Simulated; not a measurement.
# Screening candidate structures of Li₃IrSe₃

The calculation used DFT PBE, scalar-relativistic, plane waves, PAW. The screen uses 420 eV, coarse Γ-centred meshes (up to 0.6 Å⁻¹ on the start cell), Gaussian smearing of 0.15 eV, tolerances of 0.08 eV/Å and 0.8 GPa and 16 steps at most, with the symmetry of each start kept. Magnetic atoms start with parallel moments. Energies are free energies per atom, good to about 0.1 eV/atom between metallic cells, end volumes are rough, and groups of ends are read at 0.1 Å.

The candidates are structure types from databases with the species swapped and random cells on Wyckoff sites, with guessed sizes. Not shown: 5 further candidates, unfinished, in doubt or set aside.

| # | made from | sites | V start (Å³/atom) |
| --- | --- | --- | --- |
| 1 | random sites (R3m) | Li 9b; Ir 3a; Se 9b | 18.9 |
| 2 | random sites (Immm) | Li 4j, 2d; Ir 2c; Se 4i, 2b | 18.6 |
| 3 | Ca3AsBr3 cell (Pm-3m) | Li 3d; Ir 1a; Se 3c | 19.9 |
| 4 | random sites (P6/mmm) | Li 2d, 1a; Ir 1b; Se 3f | 21.3 |
| 5 | random sites (P-6m2) | Li 1c, 1a, 1f; Ir 1b; Se 3j | 19.6 |
| 6 | random sites (R-3m) | Li 9e; Ir 3b; Se 9d | 20.8 |
| 7 | Mg3BN3 cell (Pmmm) | Li 1a, 2t; Ir 1c; Se 1f, 2q | 15.8 |
| 8 | random sites (P4mm) | Li 2c, 1a; Ir 1b; Se 2c, 1b | 20.0 |
| 9 | random sites (P6/mmm) | Li 3g; Ir 1a; Se 2d, 1b | 18.7 |
| 10 | random sites (P-62m) | Li 3f; Ir 1a; Se 3g | 23.1 |
| 11 | random sites (P-6m2) | Li 1d, 1f, 1a; Ir 1b; Se 3j | 22.1 |
| 12 | random sites (P4/mmm) | Li 2g, 1a; Ir 1c; Se 2e, 1d | 20.3 |
| 13 | random sites (P-62m) | Li 3g; Ir 1a; Se 2e, 1b | 20.7 |
| 14 | random sites (P3m1) | Li 1b, 1b, 1b; Ir 1a; Se 1a, 1c, 1a | 21.0 |
| 15 | La3GaBr3 cell (Pm-3m) | Li 3c; Ir 1b; Se 3d | 19.8 |
| 16 | random sites (R-3m) | Li 9e; Ir 3b; Se 6c, 3a | 21.5 |
| 17 | random sites (Pmmm) | Li 2m, 1g; Ir 1h; Se 2q, 1a | 22.3 |
| 18 | random sites (P4mm) | Li 2c, 1b; Ir 1b; Se 2c, 1b | 20.1 |
| 19 | random sites (P6mm) | Li 3c; Ir 1a; Se 3c | 20.3 |
| 20 | random sites (Pm-3m) | Li 3d; Ir 1b; Se 3c | 18.4 |
| 21 | random sites (P4mm) | Li 2c, 1b; Ir 1b; Se 2c, 1a | 22.5 |
| 22 | random sites (P-3m1) | Li 3e; Ir 1b; Se 2d, 1a | 18.1 |
| 23 | random sites (P-62m) | Li 2d, 1a; Ir 1b; Se 3f | 22.0 |

Task: What does the screen give?

Result: The lowest end, though stopped early, has space group Pmmm (No. 47) and 17.6 Å³/atom; only candidate 7 reaches it. The lowest start before relaxing, candidate 20, ends close behind. 2 other ends lie within 0.1 eV/atom of it, so the top isn't resolved yet.

```csv
#,E start (eV/atom),E end (eV/atom),end group,V end (Å³/atom),finished,same end as
7,6.22,0.00,Pmmm,17.6,stopped early,-
14,0.50,0.00,P3m1,19.1,yes,-
8,0.92,0.07,P4mm,19.4,stopped early,-
10,1.45,0.12,P-62m,17.7,stopped early,-
1,1.31,0.13,R3m,28.8,stopped early,-
20,0.18,0.13,Pm-3m,20.8,yes,-
2,2.17,0.17,Immm,20.4,stopped early,-
22,1.17,0.35,P-3m1,16.1,stopped early,-
6,0.85,0.38,R-3m,17.3,yes,-
21,2.55,0.43,P4mm,26.3,stopped early,-
16,0.74,0.50,R-3m,16.0,yes,-
18,2.85,0.53,P4mm,24.6,stopped early,-
9,2.32,0.61,P6/mmm,37.4,yes,-
19,0.95,0.70,P6mm,19.5,yes,-
23,1.40,0.77,P-62m,18.9,yes,-
4,1.60,0.87,P6/mmm,19.3,yes,-
11,0.96,0.91,P-6m2,23.5,yes,-
15,0.92,0.91,Pm-3m,18.4,yes,-
3,0.93,0.91,Pm-3m,18.4,yes,15
13,3.26,1.05,P6/mmm,35.8,yes,-
12,1.65,1.15,P4/mmm,29.8,yes,-
5,2.08,1.17,P-6m2,26.5,yes,-
17,3.48,1.31,Pmmm,37.3,yes,-
```

Energies count from the lowest end; groups are read at 0.1 Å. Cells stopped early, at the step cap or the time limit, are upper bounds. Ends are matched loosely, so a merged end can be a slightly distorted copy, and ends listed apart can be strained forms of one structure.

These runs have no spin–orbit coupling, which can matter for Ir. The starting moments died out in most of the four lowest ends; another start or a finer mesh might hold them. The runs shown took about 110 CPU minutes on Intel(R) Xeon(R) Processor @ 2.50GHz (Skylake/Cascade Lake), a shared host. Some types were kept out of the candidates beforehand, so the set may lack a known form.
